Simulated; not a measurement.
**CmPt₂ in the MgCu2-type structure**

Method: PBE, scalar-relativistic; collinear spin; PAW, 420 eV, Γ-centred 8×8×8 mesh, 0.05 eV Gaussian smearing; PAW files: the program's generated set soft_2.

```
CELL_PARAMETERS angstrom
0.00000 3.87156 3.87156
3.87156 0.00000 3.87156
3.87156 3.87156 0.00000
ATOMIC_POSITIONS crystal
Cm 0.75000 0.75000 0.75000
Cm 0.50000 0.50000 0.50000
Pt 0.12500 0.12500 0.12500
Pt 0.62500 0.12500 0.12500
Pt 0.12500 0.62500 0.12500
Pt 0.12500 0.12500 0.62500
```

The start was a prototype's sites filled with these elements; the Crystallography Open Database holds the compound in this structure.

Magnetic state: antiferromagnetic, site spin moments Cm 6.69, -6.69 μB.

The run above is the reference. The same cell was run again with other input settings; several of them aren't fit for production, so the rows show the settings' effect and aren't properties of the material.

| keys changed | outcome | ΔE (meV/atom) | P (GPa) | gap on the mesh (eV) | cell moment (μB) | largest force component (eV/Å) | SCF iterations | rough core-seconds | new warnings |
| --- | --- | --- | --- | --- | --- | --- | --- | --- | --- |
| none (reference) | converged | 0.0 | 0.0 | metal | 0.00 | 0.000 | – | – | – |
| basis.ecutwfc: 420 → "40.4 Ry" | converged | -3.0 | 0.0 | metal | 0.00 | 0.000 | 12 | 210 | – |
| hamiltonian.dispersion: "d3bjatm" | converged | – | -5.9 | metal | 0.00 | 0.000 | 12 | 110 | – |
| scf.n_extra_bands: 4 | converged | 0.0 | 0.0 | metal | 0.00 | 0.000 | 13 | 120 | – |
| scf.eigensolver.kind: "davidson"; basis.precision: "f64" | converged | 0.0 | 0.0 | metal | 0.00 | 0.000 | 14 | 230 | – |

ΔE is the energy with the smearing extrapolated to zero. It is left out where the change alters the Hamiltonian or the spin treatment. The varied runs start from atomic densities (corrected by the program's trained start where that serves), with the default search for lower states unless a row changes it, while the reference went on from a saved state, so a magnet may end in another state whatever the setting.

(1) What happens with these changes: scf.convergence.dr2_threshold: 1e-05; hamiltonian.dispersion: "d3bj"; hamiltonian.hubbard: {"sites": [{"species": "Pt", "l": "d", "u_eff": 1.0}], "double_counting": "fll"}?

(2) What happens with these changes: kpoints.mp_grid.grid: [8, 8, 8] → [6, 6, 6]; scf.mixing.preconditioner: "resta"?

Answers:

(1) outcome converged, P (GPa) -7.1, gap on the mesh (eV) metal, cell moment (μB) 0.00, largest force component (eV/Å) 0.000, SCF iterations 11, rough core-seconds 160, new warnings filled band counts differ across k points; force scf threshold loose; stress scf threshold loose.

(2) outcome converged, ΔE (meV/atom) -2.0, P (GPa) 0.0, gap on the mesh (eV) metal, cell moment (μB) 0.00, largest force component (eV/Å) 0.000, SCF iterations 12, rough core-seconds 70.

The pair part of a dispersion correction pulls inward (a three-body part mostly pushes out), and in metals and ionic crystals with large ions it often overbinds.

3 further runs (cut off, refused for memory, with changed atoms or starts, or in doubt) are left out.

Of the reference: Without a U the 5f levels of Cm lie too near the Fermi level, so their share of the states there, and what hangs on it, is overstated. No spin–orbit coupling, a notable omission for heavy elements. The run wasn't fully tested for a lower electronic state. Site moments are of spin, integrated over atomic spheres. The relaxed cell is 5 % larger in volume than the cell of this structure in the Crystallography Open Database (18.47 Å³/atom, 1973).

Hardware for the timed runs behind this: 4 threads of Arm Neoverse N1. The hosts were shared, and the program was a development build.
